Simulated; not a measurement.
A starting guess for TiC2:

```yaml
crystal:
  lattice:
    - [2.62000, 0.00000, 0.00000]
    - [-1.31000, 2.26899, 0.00000]
    - [0.00000, 0.00000, 3.60000]
  atoms:
    - { symbol: Ti, position: [0.00000, 0.00000, 0.00000] }
    - { symbol: C, position: [0.33333, 0.66667, 0.56000] }
    - { symbol: C, position: [0.66667, 0.33333, 0.44000] }
```

Problem. What pressure and largest force component does DFT-PBEsol with PAW potentials find here?

Solution. 29.1 GPa and 1.92 eV/Å.

Problem. Cell and atoms are relaxed under the start's symmetry. What changes?

Solution. The volume grows by 12.6 % and the energy changes by -163 meV/atom; space group P-3m1. Structure at the end of this first relaxation, on a coarse k-mesh:
```yaml
crystal:
  lattice:
    - [2.60029, 0.00000, 0.00000]
    - [-1.30014, 2.25192, 0.00000]
    - [0.00000, 0.00000, 4.11438]
  atoms:
    - { symbol: Ti, position: [0.00000, 0.00000, 0.00000] }
    - { symbol: C, position: [0.33333, 0.66667, 0.55027] }
    - { symbol: C, position: [0.66667, 0.33333, 0.44973] }
```

The start of the workflow was typed in or built on a structure type; neither database checked (COD, Materials Project) lists it. Its standing as an ambient phase is unchecked. The PBEsol relaxation kept the symmetry of its start; its stability against distortions is not shown here. The run is not spin-polarised. Its formation energy is positive at this level, so the cell may be metastable or incomplete.

Potentials: the earlier of the program's two PAW sets. The files were generated under PBE; for other functionals the program regenerates the frozen cores, and for LDA and PBEsol the local potential too.
